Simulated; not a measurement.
The relaxed structure here is a generated cell of MoS2: the first start was made by placing the elements on the sites of a structure type, and the end was not matched to a known phase here, so it may be hypothetical. Known forms of MoS2 include space group No. 160, 194.

One stationary structure of MoS2. Space group Fd-3m (No. 227), AFLOW prototype AB2_cF48_227_c_e (as in Ti2C). The numbers are results of r2SCAN (plane waves to 500 eV, PAW, scalar-relativistic), not measurements.

```cif
data_Mo16S32
_chemical_formula_sum 'Mo16 S32'
_space_group_name_H-M_alt 'Fd-3m :1'
_space_group_IT_number 227
_space_group_name_Hall 'F 4d 2 3 -1d'
_cell_length_a 9.46257
_cell_length_b 9.46257
_cell_length_c 9.46257
_cell_angle_alpha 90.000
_cell_angle_beta 90.000
_cell_angle_gamma 90.000
loop_
_atom_site_label
_atom_site_type_symbol
_atom_site_symmetry_multiplicity
_atom_site_Wyckoff_symbol
_atom_site_fract_x
_atom_site_fract_y
_atom_site_fract_z
_atom_site_occupancy
Mo1 Mo 16 c 0.12500 0.12500 0.12500 1
S1 S 32 e 0.38112 0.38112 0.38112 1
```
(The calculation used a cell of 12 atoms; values per cell refer to that cell.)

Volume per atom: 17.65 Å³
Band gap: no gap (metallic)
Density of states at the Fermi level: about 0.63 states/eV/atom (0.05 eV Fermi–Dirac broadening, 7×7×7 k-mesh)
Shortest distances: Mo–S 2.42 Å; S–S 3.18 Å; Mo–Mo 3.35 Å
k-mesh: 7×7×7

Band energies at high-symmetry points (eV from the Fermi level; labels of this space group; no spin-orbit coupling), from −5 eV up to 1.6 eV:

| point | energies |
|---|---|
| Γ | -4.72 -4.72 -4.40 -4.40 -4.40 -3.78 -3.78 -3.78 -2.52 -2.52 -2.52 -2.43 -2.43 -2.43 -2.30 -2.30 -1.97 -0.73 -0.73 -0.73 -0.63 -0.63 -0.63 0.74 0.74 0.74 1.27 1.27 1.27 |
| X | -4.80 -4.80 -4.50 -4.50 -4.39 -4.39 -4.32 -4.32 -4.08 -4.08 -3.78 -3.78 -3.59 -3.59 -2.51 -2.51 -2.01 -2.01 -1.40 -1.40 -0.03 -0.03 0.57 0.57 0.92 0.92 1.07 1.07 1.58 1.58 |
| U | -4.98 -4.79 -4.76 -4.55 -4.51 -4.49 -4.10 -3.91 -3.71 -3.64 -3.51 -3.11 -3.11 -2.83 -2.82 -2.34 -1.88 -1.16 -0.65 -0.21 -0.13 0.15 0.65 0.69 0.89 1.07 1.11 1.39 1.41 |
| K | -4.98 -4.79 -4.76 -4.55 -4.51 -4.49 -4.10 -3.91 -3.71 -3.64 -3.51 -3.11 -3.11 -2.83 -2.82 -2.34 -1.88 -1.16 -0.65 -0.21 -0.13 0.15 0.65 0.69 0.89 1.07 1.11 1.39 1.41 |
| L | -4.69 -4.67 -4.58 -4.58 -4.42 -4.42 -4.31 -3.20 -2.67 -2.67 -2.54 -2.54 -1.79 -1.55 -1.55 -1.11 -1.11 -0.52 0.07 0.27 0.27 0.38 0.38 0.60 0.73 1.23 1.23 |
| W | -4.83 -4.83 -4.42 -4.42 -4.36 -4.36 -3.90 -3.90 -3.49 -3.49 -2.99 -2.99 -2.86 -2.86 -2.42 -2.42 -0.59 -0.59 -0.39 -0.39 0.45 0.45 0.77 0.77 1.17 1.17 1.42 1.42 |

The calculation was run without spin polarisation, so it does not show whether a magnetic state lies lower.

The run could not lose the symmetry of its start, so the end can be a saddle point.
